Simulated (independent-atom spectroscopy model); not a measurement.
## X-ray reflectivity of SrTiO₃ / Al₂O₃

Model calculation of the specular X-ray reflectivity by Parratt recursion with Névot-Croce roughness and Henke factors; no beam divergence or background; θ is the grazing angle of incidence, not 2θ. Photon energy 10000 eV; layers from the top.

| layer | density (g/cm³) | thickness (nm) | roughness of its top (nm) |
| --- | --- | --- | --- |
| SrTiO₃ | 4.9 | 10.4 | 0.89 |
| Al₂O₃ | 3.95 | substrate | 0.95 |

| θ (°) | log₁₀ R |
| --- | --- |
| 0.1 | -0.01 |
| 0.15 | -0.02 |
| 0.2 | -0.04 |
| 0.25 | -0.48 |
| 0.3 | -1.03 |
| 0.35 | -1.58 |
| 0.4 | -2.09 |
| 0.45 | -2.40 |
| 0.5 | -2.54 |
| 0.55 | -2.69 |
| 0.6 | -2.92 |
| 0.65 | -3.22 |
| 0.7 | -3.54 |
| 0.75 | -3.77 |
| 0.8 | -3.88 |
| 0.85 | -3.99 |
| 0.9 | -4.16 |
| 0.95 | -4.40 |
| 1 | -4.68 |
| 1.05 | -4.95 |
| 1.1 | -5.12 |
| 1.15 | -5.23 |
| 1.2 | -5.37 |
| 1.25 | -5.57 |
| 1.3 | -5.83 |
| 1.35 | -6.12 |
| 1.4 | -6.37 |
| 1.45 | -6.54 |
| 1.5 | -6.68 |
| 1.55 | -6.86 |
| 1.6 | -7.10 |
| 1.65 | -7.39 |
| 1.7 | -7.68 |
| 1.75 | -7.93 |
| 1.8 | -8.12 |
| 1.85 | -8.31 |
| 1.9 | -8.53 |
| 1.95 | -8.81 |

The reflectivity stays below one half from 0.25° on. Away from its ends the grid shows no minima deeper than 0.02 in log₁₀ R, and log₁₀ R is -8.8 at 1.95°.
